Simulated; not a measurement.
A starting guess for Re2B:

```xyz
6
Lattice="4.0697 0.0000 0.0000 0.0000 4.0697 0.0000 0.0000 0.0000 6.2098" Properties=species:S:1:pos:R:3 pbc="T T T"
Re     0.0000     0.0000     0.0000
Re     2.0349     2.0349     0.0000
Re     2.0349     0.0000     1.6766
Re     0.0000     2.0349     4.5331
B      2.0349     0.0000     4.3469
B      0.0000     2.0349     1.8629
```

Q: What pressure and largest force component does PBEsol (plane waves, PAW) find here?

A: -37.2 GPa and 0.72 eV/Å.

Q: Cell and atoms are relaxed under the start's symmetry. What changes?

A: The volume shrinks by 29.1 % and the energy changes by -1047 meV/atom; space group P4/nmm. Structure at the end of this first relaxation, on a coarse k-mesh:
```xyz
6
Lattice="3.5023 0.0000 0.0000 0.0000 3.5023 0.0000 0.0000 0.0000 5.9480" Properties=species:S:1:pos:R:3 pbc="T T T"
Re     0.0000     0.0000     0.0000
Re     1.7511     1.7511     0.0000
Re     1.7511     0.0000     2.0742
Re     0.0000     1.7511     3.8738
B      1.7511     0.0000     4.2308
B      0.0000     1.7511     1.7172
```

A made-up cell: these elements were put on the sites of a structure type; neither database checked (COD, Materials Project) lists it. Whether it is the stable phase at ambient conditions was not checked. Symmetry was held in the PBEsol relaxation; whether a distortion lowers the energy is not shown. No spin polarisation was allowed. Scalar-relativistic: spin–orbit coupling is off unless named, which matters more the heavier the elements.

Potentials: the earlier of the program's two PAW sets. The files were generated under PBE; for other functionals the program regenerates the frozen cores, and for LDA and PBEsol the local potential too.
